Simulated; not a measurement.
Input:

Input:
```yaml
crystal:
  lattice:
    - [3.7845872612, 0.0, 0.0]
    - [0.0, 3.7845872612, 0.0]
    - [0.0, 0.0, 29.0]
  periodic: [true, true, false]
  atoms:
    - { symbol: C, position: [0.0, 0.0, 0.5] }
    - { symbol: C, position: [0.5, 0.5, 0.5] }
    - { symbol: C, position: [0.1299656067, 0.6299656067, 0.5207909787] }
    - { symbol: C, position: [0.8700343933, 0.3700343933, 0.5207909787] }
    - { symbol: C, position: [0.6299656067, 0.8700343933, 0.4792090213] }
    - { symbol: C, position: [0.3700343933, 0.1299656067, 0.4792090213] }
kpoints:
  mp_grid: { grid: [10, 10, 1] }
basis: { xc_grid: 2 }
hamiltonian:
  xc: pbe
  pseudopotentials: { kind: paw }
scf:
  occupations: { method: gaussian, width: 0.005 }
relax:
  f_tol: 0.005
  max_steps: 150
output:
  eigenvalues: true
  stress: true
  write_potential: true
  volumetric_format: []
```

Output (shortened):

```
WARN output.stress: scf.convergence.dr2_threshold = 2.5e-8 eV (the default of a walk held to its f_tol) is looser than the 6e-10 eV advised for a printed …
Pseudopotential: C, paw, valence charge 4
Functional definition: PBE
Crystal: 6 atoms, lattice volume = 415.370 Å³
Basis set: ecut = 420 eV, 8033 PW (Γ), exchange–correlation on 54×54×400 points (8 copies of the dense FFT grid, shifted against one another)
Bands: 18, of which v1, the nominal top of the filled ones, is band 12 counted from 1 (11 counted from 0)
Symmetry: 8 space group operations
Space group: P-421m (ITA 113), of the structure as read, at distance tolerance 7.5e-5 Å
k-points: 21 of 100
SCF iter   1: F=—  HF=-1499.818177 eV  |F-HF|=—  |Δ(HF+E_count)|=         —  Δρ=6.58e-3  dr2=1.54e-1  ethr=1.77e-3  ⟨swp⟩=10.8  Hψ=3116  notcnv=0
preconditioner: auto → Resta (q_TF=auto, 1.696 Å⁻¹)
SCF iter   2: F=—  HF=-1499.779629 eV  |F-HF|=—  |Δ(HF+E_count)|=   3.85e-2  Δρ=3.48e-3  dr2=2.35e-2  ethr=6.42e-4  ⟨swp⟩=2.8  Hψ=837  notcnv=0  defer=37
SCF iter   3: F=—  HF=-1499.776931 eV  |F-HF|=—  |Δ(HF+E_count)|=   2.70e-3  Δρ=1.15e-3  dr2=3.74e-3  ethr=9.80e-5  ⟨swp⟩=4.1  Hψ=902  notcnv=0  defer=37
SCF iter   4: F=—  HF=-1499.776972 eV  |F-HF|=—  |Δ(HF+E_count)|=   4.13e-5  Δρ=1.67e-4  dr2=7.15e-5  ethr=1.56e-5  ⟨swp⟩=4.6  Hψ=795  notcnv=0  defer=37
SCF iter   5: F=—  HF=-1499.776902 eV  |F-HF|=—  |Δ(HF+E_count)|=   7.02e-5  Δρ=4.07e-5  dr2=4.88e-6  ethr=2.98e-7  ⟨swp⟩=4.9  Hψ=1040  notcnv=0  defer=37
iter 6 did not close the SCF: its close was put off until two iterations running show no level that it waits for move by more than its bar …
SCF iter   6: F=-1499.776905 eV  HF=-1499.776905 eV  |F-HF|=4.15e-8  |Δ(HF+E_count)|=   3.59e-6  Δρ=4.65e-6  dr2=7.41e-8  ethr=2.60e-9  ⟨swp⟩=25.9  Hψ=4513  notcnv=0
iter 7 did not close the SCF: its close was put off until two iterations running show no level that it waits for move by more than its bar …
SCF iter   7: F=-1499.776905 eV  HF=-1499.776905 eV  |F-HF|=7.63e-10  |Δ(HF+E_count)|=   5.35e-8  Δρ=9.03e-7  dr2=2.58e-9  ethr=3.09e-10  ⟨swp⟩=10.3  Hψ=2989  notcnv=0
SCF iter   8: F=-1499.776905 eV  HF=-1499.776905 eV  |F-HF|=3.57e-11  |Δ(HF+E_count)|=   1.43e-9  Δρ=1.33e-7  dr2=5.30e-11  ethr=1.08e-11  ⟨swp⟩=8.6  Hψ=2766  notcnv=0
SCF 1 converged in 8 iterations: F = -1499.776905 eV  dr2 = 5.30e-11
relax step   1: F+E_penalty+E_count = -1499.77690523 eV  Δ(F+E_penalty+E_count) = +0.000e0 eV  max|allowed force component| = 1.138e0 eV/Å  Δτ_max = 0.0000 Å  (8 SCF iters, dr2 threshold 6.25e-7 eV, accepted)
Crystal: 6 atoms, lattice volume = 415.370 Å³
iter 1 solved again at ethr=1.96e-4 eV; its pass at ethr=3.10e-3 eV (dr2=4.71e-2 eV) is discarded
SCF iter   1: F=—  HF=-1499.923662 eV  |F-HF|=—  |Δ(HF+E_count)|=         —  Δρ=3.81e-3  dr2=4.58e-2  ethr=1.96e-4  ⟨swp⟩=2.7  Hψ=1912  notcnv=0  defer=33
preconditioner: auto → Resta (q_TF=auto, 1.696 Å⁻¹)
SCF iter   2: F=—  HF=-1499.908319 eV  |F-HF|=—  |Δ(HF+E_count)|=   1.53e-2  Δρ=1.33e-3  dr2=2.92e-3  ethr=1.91e-4  ⟨swp⟩=3.2  Hψ=746  notcnv=0  defer=33
SCF iter   3: F=—  HF=-1499.907950 eV  |F-HF|=—  |Δ(HF+E_count)|=   3.69e-4  Δρ=3.88e-4  dr2=2.03e-4  ethr=1.22e-5  ⟨swp⟩=3.5  Hψ=875  notcnv=0  defer=33
SCF iter   4: F=—  HF=-1499.907998 eV  |F-HF|=—  |Δ(HF+E_count)|=   4.84e-5  Δρ=1.29e-4  dr2=6.20e-5  ethr=3.37e-7  ⟨swp⟩=25.7  Hψ=5177  notcnv=0
SCF iter   5: F=-1499.907984 eV  HF=-1499.907984 eV  |F-HF|=2.23e-7  |Δ(HF+E_count)|=   1.45e-5  Δρ=1.87e-5  dr2=5.52e-7  ethr=2.58e-7  ⟨swp⟩=17.1  Hψ=4460  notcnv=0
SCF 2 converged in 5 iterations: F = -1499.907984 eV  dr2 = 5.52e-7
relax step   2: F+E_penalty+E_count = -1499.90798412 eV  Δ(F+E_penalty+E_count) = -1.311e-1 eV  max|allowed force component| = 4.277e-1 eV/Å  Δτ_max = 0.0426 Å  (5 SCF iters, dr2 threshold 8.09e-5 eV, accepted)
Crystal: 6 atoms, lattice volume = 415.370 Å³
SCF iter   1: F=—  HF=-1499.922306 eV  |F-HF|=—  |Δ(HF+E_count)|=         —  Δρ=1.44e-3  dr2=6.86e-3  ethr=2.13e-4  ⟨swp⟩=2.9  Hψ=1104  notcnv=0  defer=33
preconditioner: auto → Resta (q_TF=auto, 1.696 Å⁻¹)
SCF iter   2: F=—  HF=-1499.919737 eV  |F-HF|=—  |Δ(HF+E_count)|=   2.57e-3  Δρ=5.04e-4  dr2=4.34e-4  ethr=2.86e-5  ⟨swp⟩=3.8  Hψ=1109  notcnv=0  defer=33
SCF iter   3: F=—  HF=-1499.919679 eV  |F-HF|=—  |Δ(HF+E_count)|=   5.75e-5  Δρ=1.42e-4  dr2=3.55e-5  ethr=1.81e-6  ⟨swp⟩=2.8  Hψ=780  notcnv=0  defer=33
SCF iter   4: F=-1499.919679 eV  HF=-1499.919682 eV  |F-HF|=2.99e-6  |Δ(HF+E_count)|=   3.03e-6  Δρ=5.31e-5  dr2=6.65e-6  ethr=4.76e-8  ⟨swp⟩=25.3  Hψ=5193  notcnv=0
SCF 3 converged in 4 iterations: F = -1499.919679 eV  dr2 = 6.65e-6
relax step   3: F+E_penalty+E_count = -1499.91967900 eV  Δ(F+E_penalty+E_count) = -1.169e-2 eV  max|allowed force component| = 4.486e-2 eV/Å  Δτ_max = 0.0142 Å  (4 SCF iters, dr2 threshold 1.14e-5 eV, accepted)
Crystal: 6 atoms, lattice volume = 415.370 Å³
SCF iter   1: F=—  HF=-1499.919918 eV  |F-HF|=—  |Δ(HF+E_count)|=         —  Δρ=1.03e-4  dr2=4.74e-5  ethr=6.45e-7  ⟨swp⟩=2.0  Hψ=1054  notcnv=0  defer=33
preconditioner: auto → Resta (q_TF=auto, 1.696 Å⁻¹)
SCF iter   2: F=—  HF=-1499.919756 eV  |F-HF|=—  |Δ(HF+E_count)|=   1.62e-4  Δρ=3.53e-5  dr2=3.64e-6  ethr=1.97e-7  ⟨swp⟩=3.3  Hψ=891  notcnv=0  defer=33
SCF iter   3: F=—  HF=-1499.919755 eV  |F-HF|=—  |Δ(HF+E_count)|=   9.76e-7  Δρ=1.19e-5  dr2=3.26e-7  ethr=1.52e-8  ⟨swp⟩=3.0  Hψ=698  notcnv=0  defer=33
SCF iter   4: F=-1499.919755 eV  HF=-1499.919755 eV  |F-HF|=2.22e-8  |Δ(HF+E_count)|=   4.95e-8  Δρ=5.17e-6  dr2=6.02e-8  ethr=5.24e-10  ⟨swp⟩=17.1  Hψ=3713  notcnv=0
SCF 4 converged in 4 iterations: F = -1499.919755 eV  dr2 = 6.02e-8
relax step   4: F+E_penalty+E_count = -1499.91975511 eV  Δ(F+E_penalty+E_count) = -7.610e-5 eV  max|allowed force component| = 1.563e-3 eV/Å  Δτ_max = 0.0007 Å  (4 SCF iters, dr2 threshold 1.26e-7 eV, accepted)
Crystal: 6 atoms, lattice volume = 415.370 Å³
iter 1 solved again at ethr=2.49e-10 eV; its pass at ethr=3.10e-3 eV (dr2=5.98e-8 eV) is discarded
SCF iter   1: F=—  HF=-1499.919725 eV  |F-HF|=—  |Δ(HF+E_count)|=         —  Δρ=5.14e-6  dr2=6.02e-8  ethr=2.49e-10  ⟨swp⟩=1.0  Hψ=1260  notcnv=0
preconditioner: auto → Resta (q_TF=auto, 1.696 Å⁻¹)
SCF iter   2: F=-1499.919755 eV  HF=-1499.919755 eV  |F-HF|=1.84e-10  |Δ(HF+E_count)|=   3.03e-5  Δρ=2.37e-6  dr2=9.14e-9  ethr=1.04e-10  ⟨swp⟩=10.9  Hψ=3417  notcnv=0
SCF 5 converged in 2 iterations: F = -1499.919755 eV  dr2 = 9.14e-9
relax step   5: F+E_penalty+E_count = -1499.91975512 eV  Δ(F+E_penalty+E_count) = -1.185e-8 eV  max|allowed force component| = 1.761e-3 eV/Å  Δτ_max = 0.0000 Å  (2 SCF iters, accepted)
WARN: The output density's exchange-correlation potential varies sharply where the density is thin …
the relaxation is at rest under the 8 symmetry operations that the run kept from its start: a minimum is not shown …
SCF converged after 2 iterations
Stability not checked: this state was not tested for a lower state beside it, because too few of the mixer's solves of this state at the end of the SCF gave a …
Free energy (F): -1499.919755 eV
Harris-Foulkes:  -1499.919755 eV  (|F-HF|=1.84e-10)
Internal energy: -1499.919755 eV  (E = F + TS)
E sigma→0 (E₀):  -1499.919755 eV
Fermi energy:    -5.050339 eV
--- Per-component energies (eV) ---
  E_band       = -318.456289
  E_kinetic    = 527.557197
  E_local      = -24297.912810  (includes V_loc(G=0)·N_el)
  E_nonlocal   = 160.606231
  E_hartree    = 11839.747497
  E_xc         = -283.206908
  E_vxc        = -350.392637  (∫ρ·V_xc dr)
  E_paw        = -593.637242  (= ΣΔE_a)
  E_vpaw       = -37.810686  (= ΣTr[D̂ρ^β])
  E_aug_tail   = 0.000053  (compensation charges beyond the density's cutoff)
  E_ewald      = 11146.926227
  E_smearing   =  0.000000  (= −TS)
  E_closure    = 0.000000  (closes the sum)
  Σ components = -1499.919755   (vs F -1499.919755, Δ=0.00e0)
  [band-id]    e_kinetic+e_local+e_nonlocal+2·e_hartree+e_vxc+e_vpaw+e_augmentation_tail = -318.457658   (vs E_band -318.456289, Δ=-1.37e-3)
--- Forces (eV/Å), atoms counted from 1 ---
  atom   1  C      0.00000000     0.00000000     0.00000000
  atom   2  C      0.00000000     0.00000000     0.00000000
  atom   3  C     -0.00176109    -0.00176109     0.00015417
  atom   4  C      0.00176109     0.00176109     0.00015417
  atom   5  C     -0.00176109     0.00176109    -0.00015417
  atom   6  C      0.00176109    -0.00176109    -0.00015417
  max |Σ_I F_I| component: 6.62e-16 eV/Å
--- 2D stress c σ (N/m, compression-positive) ---
       -9.026195       0.000000       0.000000
        0.000000      -9.026195       0.000000
        0.000000       0.000000       0.000000
  P = ½ c Tr σ = -9.0262 N/m
--- Band table (eV; the first three rows and the last of 21) ---
  k-point 0: bands = ["-24.1677", "-18.5647", "-16.6026", "-16.0364", "-16.0364", "-12.9601", "-11.8797", "-10.9315", "-10.9315", "-7.9203", "-7.2842", "-6.4295", "-3.5485", "-3.5485", "-1.0674 (-1.0674°)", "-0.4875 (-0.4884°)", "-0.2258", "0.3789"]
  k-point 1: bands = ["-24.0902", "-18.8052", "-17.1908", "-15.9630", "-15.1333", "-13.3035", "-11.8340", "-11.0567", "-10.6638", "-8.1082", "-7.2353", "-6.3433", "-3.6307", "-3.3786", "-0.9103 (-0.9103°)", "-0.3697 (-0.3706°)", "-0.1334", "0.4859"]
  k-point 2: bands = ["-23.8582", "-19.5704", "-17.3660", "-15.7445", "-14.0229", "-14.0142", "-12.0441", "-10.9408", "-10.1680", "-8.6700", "-7.0117", "-6.2307", "-3.7761", "-2.9816", "-0.4732 (-0.4732°)", "-0.0518 (-0.0528°)", "0.1746", "0.7951"]
  k-point 20: bands = ["-20.6440", "-20.6440", "-20.1199", "-20.1199", "-11.5034", "-11.5034", "-11.0729", "-11.0729", "-8.6439", "-8.6439", "-6.7899", "-6.7899", "-1.9988", "-1.9988", "0.3844", "0.3844", "2.2356", "2.2356"]
  ° read free of the cell's end (the report's vacuum.weakly_bound_levels)
--- Relaxed structure (5 steps of the walk, 5 accepted, 0 SCFs on fresh bases) ---
  F+E_penalty+E_count = -1499.91975512 eV   max|allowed force component| = 1.761e-3 eV/Å
  cell:  # Å, volume = 415.3699 Å³
    - [3.7845872612, 0.0, 0.0]
    - [0.0, 3.7845872612, 0.0]
    - [0.0, 0.0, 29.0]
  atoms:
    - { symbol: C, position: [-1.1697864431268824e-19, 0.0, 0.5] }
    - { symbol: C, position: [0.49999999999999994, 0.49999999999999994, 0.5] }
    - { symbol: C, position: [0.1261342943517446, 0.6261342943517446, 0.5189913988451466] }
    - { symbol: C, position: [0.8738657056482553, 0.37386570564825533, 0.5189913988451466] }
    - { symbol: C, position: [0.6261342943517445, 0.873865705648255, 0.4810086011548535] }
    - { symbol: C, position: [0.37386570564825533, 0.1261342943517446, 0.4810086011548535] }
```

Cost: roughly 70 core-seconds on shared cores.

This run is a variant of the relaxed cell: strain +4 % along x, +4 % along y, atoms relaxed.

The layer was typed in or built on a layer type; whether it exists free-standing was not checked. The strained cell keeps its size and symmetry.

Potentials: the later of the program's two PAW sets.

The program is a plane-wave DFT code.
